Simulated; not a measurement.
SnF$_{3}$:
```
SnF3
1.0
    0.00000     4.35100     4.35100
    4.35100     0.00000     4.35100
    4.35100     4.35100     0.00000
Sn F
2 6
Direct
  0.50000   0.50000   0.50000
  0.00000   0.00000   0.00000
  0.72737   0.27263   0.72737
  0.27263   0.72737   0.27263
  0.72737   0.27263   0.27263
  0.27263   0.72737   0.72737
  0.72737   0.72737   0.27263
  0.27263   0.27263   0.72737
```

Relaxed with r²SCAN.

Question: Give charges and volumes of the independent atoms from Bader basins, DFT-r²SCAN with PAW potentials.

Answer: 

```
atom  Bader charge (e)  Bader volume (Å³)
----  ----------------  -----------------
Sn1              +2.84                9.4
Sn2              +1.79               20.1
F3               -0.77               17.4
```

The Bader volumes of all atoms add up to less than the cell's volume. Space group Fm-3m. The first step of the workflow began from a Materials Project structure, measured or hypothetical; the Crystallography Open Database files this formula in space group No. 225, but the cells were not matched. Its standing as an ambient phase is unchecked. The cell was relaxed with r²SCAN under the symmetry of its start; whether a distortion lowers the energy is not shown. Spin–orbit coupling is left out wherever it is not named.

Potentials: the later of the program's two PAW sets.
